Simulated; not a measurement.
# AcS, relaxed from a CuPt-type start to space group Fm-3m (read at 0.02 Å)

Level of theory: DFT, PBEsol, scalar-relativistic, no spin polarisation; plane waves to 600 eV with PAW datasets, Γ-centred 10×10×10 mesh, 0.05 eV Gaussian smearing. The datasets are the program's generated set soft_2.

```
CELL_PARAMETERS angstrom
2.12734 1.22822 3.47002
-2.12734 1.22822 3.47002
0.00000 -2.45644 3.47002
ATOMIC_POSITIONS crystal
Ac 0.50000 0.50000 0.50000
S 0.00000 0.00000 0.00000
```

This is a trial structure made by placing the elements on a prototype's sites, so it needn't be the stable form.

Cell and atoms are those of this level's equilibrium.

The cell has space group Fm-3m (read at 0.01 Å). In it the stress is -0.02, -0.02, 0.03, 0.00, 0.00, 0.00 GPa and the largest force component 0.000 eV/Å. Each change below starts from this cell, without further relaxation. Stress is in GPa, positive in compression, in the order xx, yy, zz, yz, xz, xy; energies are counted from the cell above and are free energies with the smearing's entropy, which match forces and stress in a metal.

Problem. What happens when atom 2 (S) is moved by 0.08 Å along z?

Solution. The energy changes by 20.6 meV per cell, and the force on it along the shift is -0.516 eV/Å (−F/u = 6.45 eV/Å²). Stress: 0.22, 0.22, 0.11, 0.00, 0.00, 0.00.
| atom | Fx (eV/Å) | Fy | Fz |
| --- | --- | --- | --- |
| Ac1 | 0.000 | 0.000 | 0.516 |
| S2 | 0.000 | 0.000 | -0.516 |
In a harmonic crystal the energy would rise by −½F·u = ½ × 6.45 × 0.08² eV = 20.6 meV, which matches.

Problem. What stress follows from an engineering strain of -2 % in xy, atoms carried along?

Solution. 0.03, 0.00, 0.05, -0.02, -0.73, 0.91 GPa; the energy changes by 3.1 meV per cell.
The change of the stress over the strain gives a clamped-atom stiffness of about 46 GPa for this component.
In a harmonic crystal the energy would rise by V(½Cε² − σ₀ε), with σ₀ the stress of the unstrained cell, = 3.1 meV, which matches.

For elements this heavy, spin–orbit coupling would shift levels and gaps; it isn't included here. The cell is a metal with an odd number of electrons, and spin polarisation wasn't tried.

Cost: 3 timed runs behind this (PBEsol single point; inputs of 2 atoms) took 6.8 to 15 s of wall time each, on 4 threads (processor not recorded). The program was a development build.
